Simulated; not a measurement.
NbNF$_{2}$ in space group P4/mmm (No. 123; Nb on 1a, N on 1b, F on 2f) at seven volumes, plane-wave PAW PBEsol, shape and atoms relaxed at each. One row is withheld.

| V (Å³/atom) | P (GPa) |
|---|---|
| 14.593 | 15.24 |
| 15.074 | 9.31 |
| 15.555 | 4.28 |
| 16.036 | 0.00 |
| 16.517 | -3.62 |
| 16.998 | -6.69 |
| 17.479 | ? |

Question: Fit the shown pressures and predict the withheld one.

Answer: Third-order Birch–Murnaghan: P = (3/2)B₀(x^(7/2) − x^(5/2))[1 + (3/4)(B′ − 4)(x − 1)] with x = (V₀/V)^(2/3). Least squares on the six rows gives V₀ = 16.037 Å³/atom, B₀ = 130.9 GPa, B′ = 4.45. At V = 17.479, x = 0.9442 and P = -9.31 GPa. The run itself gave -9.25 GPa.

The start of the workflow was typed in or built on a structure type; neither database checked (COD, Materials Project) lists it. Whether it is the stable phase at ambient conditions was not checked. The PBEsol relaxation kept the symmetry of its start; whether a distortion lowers the energy is not shown. The runs were spin-polarised: a small moment, at most about 0.1 μB, stays on N at the five larger volumes, and none is left at the two smallest. The cell computed holds one magnetic atom, so no antiferromagnetic order was within reach.

Potentials: the later of the program's two PAW sets.
